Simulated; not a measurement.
A geometry of AlFe away from equilibrium: step 2 of the relaxation of a generated trial cell of AlFe in the AFLOW prototype AB_tP4_129_c_c (B11, as in TiCu). Calculation: PBEsol (plane waves to 420 eV, PAW, scalar-relativistic). Γ-centred k-mesh 11×11×6 on the run's cell (coarser than for final values), Fermi–Dirac smearing 0.05 eV. The plane waves were selected for a different cell earlier on the path.

```
AlFe
1.0
    2.93612     0.00000     0.00000
    0.00000     2.93612     0.00000
    0.00000     0.00000     5.62731
Al Fe
2 2
Direct
  0.50000   0.00000   0.65510
  0.00000   0.50000   0.34490
  0.50000   0.00000   0.10667
  0.00000   0.50000   0.89333
```
Spin-polarised start, with parallel moments on Fe.

What forces act on the atoms (eV/Å)?


```
atom    Fx    Fy     Fz
----  ----  ----  -----
Al1   0.00  0.00   0.08
Al2   0.00  0.00  -0.08
Fe3   0.00  0.00   1.14
Fe4   0.00  0.00  -1.14
```

The path ends in P4/nmm (No. 129) (AFLOW prototype AB_tP4_129_c_c (B11, as in TiCu)). Spin state reached: ferromagnetic (net 0.84 μB/atom), from parallel starting moments; other spin orders were not run from this start.

The run could not lose the symmetry of its start; a randomly shaken copy of 8 atoms returns to this structure.

The end of the path is a generated cell of AlFe: the first start was made by placing the elements on the sites of a structure type, and the end was not matched to a known phase here, so it may be hypothetical. Known forms of AlFe include space group No. 221.
